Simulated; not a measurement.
BrSi:
```yaml
crystal:
  lattice:
    - [3.97501, 0.00000, 0.00000]
    - [-1.98751, 3.44246, 0.00000]
    - [0.00000, 0.00000, 37.00000]
  atoms:
    - { symbol: Si, position: [0.33333, 0.66667, 0.49043] }
    - { symbol: Si, position: [0.66667, 0.33333, 0.50957] }
    - { symbol: Br, position: [0.33333, 0.66667, 0.42964] }
    - { symbol: Br, position: [0.66667, 0.33333, 0.57036] }
```
Free-standing layer in the xy plane with vacuum along z and no interaction between images.

In-plane strain on the PBE-relaxed layer, atoms relaxed; the unnamed program at the PBE level (PAW). Band edges on the k-mesh, from the upper vacuum level. Strained cells keep their symmetry and size, so buckling under compression is not allowed; words on stability below refer to the unstrained layer.

```json
[
 {"strain x / y (%)": "-4 / -4", "ΔE (meV/atom)": "28.3", "tension xx (N/m)": "-3.63", "tension yy (N/m)": "-3.63", "thickness (Å)": "5.25", "VBM (eV)": "-5.14", "CBM (eV)": "-4.01"},
 {"strain x / y (%)": "-2 / -2", "ΔE (meV/atom)": "(withheld)", "tension xx (N/m)": "(withheld)", "tension yy (N/m)": "(withheld)", "thickness (Å)": "(withheld)", "VBM (eV)": "(withheld)", "CBM (eV)": "(withheld)"},
 {"strain x / y (%)": "-1 / 0", "ΔE (meV/atom)": "(withheld)", "tension xx (N/m)": "(withheld)", "tension yy (N/m)": "(withheld)", "thickness (Å)": "(withheld)", "VBM (eV)": "(withheld)", "CBM (eV)": "(withheld)"},
 {"strain x / y (%)": "0 / 0", "ΔE (meV/atom)": "0.0", "tension xx (N/m)": "-0.01", "tension yy (N/m)": "-0.01", "thickness (Å)": "5.21", "VBM (eV)": "-5.47", "CBM (eV)": "-4.28"},
 {"strain x / y (%)": "1 / 0", "ΔE (meV/atom)": "0.6", "tension xx (N/m)": "0.57", "tension yy (N/m)": "0.13", "thickness (Å)": "5.20", "VBM (eV)": "-5.48", "CBM (eV)": "-4.34"},
 {"strain x / y (%)": "2 / 2", "ΔE (meV/atom)": "5.9", "tension xx (N/m)": "1.32", "tension yy (N/m)": "1.32", "thickness (Å)": "5.19", "VBM (eV)": "-5.59", "CBM (eV)": "-4.53"},
 {"strain x / y (%)": "4 / 4", "ΔE (meV/atom)": "22.4", "tension xx (N/m)": "2.37", "tension yy (N/m)": "2.37", "thickness (Å)": "5.18", "VBM (eV)": "-5.67", "CBM (eV)": "-4.82"}
]
```

Task: Complete the blanks.

Result: 
- -2 / -2, ΔE (meV/atom): 6.8
- -2 / -2, tension xx (N/m): -1.65
- -2 / -2, tension yy (N/m): -1.65
- -2 / -2, thickness (Å): 5.23
- -2 / -2, VBM (eV): -5.33
- -2 / -2, CBM (eV): -4.10
- -1 / 0, ΔE (meV/atom): 0.7
- -1 / 0, tension xx (N/m): -0.62
- -1 / 0, tension yy (N/m): -0.16
- -1 / 0, thickness (Å): 5.21
- -1 / 0, VBM (eV): -5.41
- -1 / 0, CBM (eV): -4.23

Space group P-3m1 (capped honeycomb (chair)-type). The layer was typed in or built on a layer type; whether it exists free-standing was not checked. The PBE relaxation kept the symmetry of its start; whether a distortion lowers the energy is not shown. Scalar-relativistic: spin–orbit coupling is off unless named, which matters more the heavier the elements.

Potentials: the later of the program's two PAW sets.

Edges and masses are those of Kohn–Sham bands, whose gap is no quasiparticle gap.
